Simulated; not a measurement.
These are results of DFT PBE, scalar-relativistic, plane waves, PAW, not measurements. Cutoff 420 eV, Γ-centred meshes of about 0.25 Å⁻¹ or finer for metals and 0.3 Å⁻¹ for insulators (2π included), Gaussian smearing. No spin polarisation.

A search for K2In2Ag3 relaxed 25 candidates briefly (structure types from databases with the species swapped and random cells on Wyckoff sites, of up to 7 atoms) and refined the best few, then tested the leader with random kicks and phonons.

The zero of energy is the elements' standard structures at the same level; no fitted shifts are applied.

Problem. Which structure came out lowest?

Solution. Space group P6/mmm (No. 191), hexagonal, a = 5.729 Å, c = 6.416 Å. K is surrounded by 3 K at 3.31 Å, 6 Ag at 3.61 Å and 6 In at 3.73 Å; around In lie 1 In at 2.96 Å, 6 Ag at 3.22 Å, 1 In at 3.46 Å and 6 K at 3.73 Å; Ag has 4 Ag at 2.86 Å, 4 In at 3.22 Å and 4 K at 3.61 Å. It came from a random cell (P6/mmm). The next of the refined candidates lies 35 meV/atom higher. Its energy over the elements is −0.04 eV/atom, and it has no gap on the mesh. Its phonons show no imaginary mode on the q points computed. With its atoms moved at random it came back. 2 other screened cells within 0.15 eV/atom of the leader went unrefined.

```
K In Ag
1.0
     5.72876    0.00000    0.00000
    -2.86438    4.96125    0.00000
     0.00000    0.00000    6.41585
K In Ag
2 2 3
Direct
  0.33333 0.66667 0.00000
  0.66667 0.33333 0.00000
  0.00000 0.00000 0.26926
  0.00000 0.00000 0.73074
  0.50000 0.00000 0.50000
  0.00000 0.50000 0.50000
  0.50000 0.50000 0.50000
```

It is the lowest that this search found, not a proven ground state; larger cells weren't tried, and a mixture of other phases may lie lower. The runs of the search kept here took about 170 CPU minutes on Arm Neoverse V1, a shared host. Some types were kept out of the candidates beforehand, so the set may lack a known form.
